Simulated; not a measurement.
NiAsRh: which magnetic state is lowest?

Level of theory: DFT r2SCAN, scalar-relativistic, plane waves, PAW.

```
Ni As Rh
1.0
     3.56500    0.00000    0.00000
     0.00000    3.56500    0.00000
     0.00000    0.00000    6.16100
Ni As Rh
2 2 2
Direct
  0.00000 0.00000 0.00000
  0.50000 0.50000 0.00000
  0.00000 0.50000 0.35700
  0.50000 0.00000 0.64300
  0.00000 0.50000 0.75000
  0.50000 0.00000 0.25000
```

```json
{
 "plane-wave cutoff": "500 eV",
 "Γ-centred k-mesh": "10×10×6",
 "occupation rule": "Gaussian smearing, 0.1 eV",
 "list of starting moments (μB, in atom order)": "3.5 3.5 0 0 0 0",
 "check for lower electronic states after the SCF": "off"
}
```

All runs keep this geometry, which isn't relaxed for the lowest state (largest force there 2.455 eV/Å, pressure 18.2 GPa) and needn't be a stable compound; relaxing each order can shift differences of a few meV. Site moments are spin moments in atom-centred spheres that scale with the neighbour distance. The states are those that the runs reached from these starts; a lower one can exist. No antiferromagnetic start is among these.

```tsv
start	ends	energy above lowest (meV/atom)	site moments (μB)	gap on mesh (eV)	P (GPa)
no spin	non-magnetic	0.00	none over 0.05	metal	18.2
large parallel starting moments	non-magnetic	0.00	none over 0.05	metal	18.2
```

Cost: 2 runs of about 7.6 core-minutes in all, on Arm Neoverse V1 (shared hosts).